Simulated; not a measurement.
**ThN in the CrB-type structure**

The computed numbers are results of PBEsol, scalar-relativistic (no spin polarisation) in a plane-wave PAW code at 420 eV, 10×10×8 k-mesh, Gaussian smearing of 0.05 eV; PAW files: the program's generated set soft_2.

```cif
data_structure
_symmetry_space_group_name_H-M 'Cmcm'
_symmetry_Int_Tables_number 63
_cell_length_a 3.4616
_cell_length_b 11.0706
_cell_length_c 3.6253
_cell_angle_alpha 90.000
_cell_angle_beta 90.000
_cell_angle_gamma 90.000
_cell_volume 138.93
loop_
_atom_site_label
_atom_site_type_symbol
_atom_site_symmetry_multiplicity
_atom_site_Wyckoff_symbol
_atom_site_fract_x
_atom_site_fract_y
_atom_site_fract_z
_atom_site_occupancy
Th1 Th 4 c 0.50000 0.63787 0.25000 1
N1 N 4 c 0.50000 0.86553 0.25000 1
```

This is a trial structure; measured cells of the compound in the Crystallography Open Database are in space group Fm-3m (rock salt).

The cell above was scaled in volume, and shape and atoms were relaxed at each volume within its symmetry. Energies are counted from the cell above.

```csv
V (Å³/atom),ΔE (meV/atom),P (GPa)
16.67,6.5,3.3
17.02,1.6,1.5
17.37,0.0,0.0
17.71,1.2,-0.9
18.06,3.6,-1.0
```

(1) Can a bulk modulus be trusted from these points?

Answer:

(1) No. The energies are smooth (scatter 0.05 meV/atom), but the fit's B0′ of 19.9 is out of the usual range: the curve is too flat or too lopsided over this range, or mesh noise enters, and a third-order form can't fix it.

For elements this heavy, spin–orbit coupling would shift levels and gaps; it isn't included here. The run is a metal.

Wall time of the runs with 4 atoms in the input, where recorded: PBEsol single point, 18 s; PBEsol fixed-volume relaxation (4 runs), 25 to 31 s each. They ran on 4 threads of Arm Neoverse V2. Launch command: `dft run input.yaml --threads 4 --pin off --max-ram 4096MiB --backend cpu --events-out ev --progress --plain --runs-dir out`. Each time covers all that its run computed. The hosts were shared with other jobs. The program was a development build.
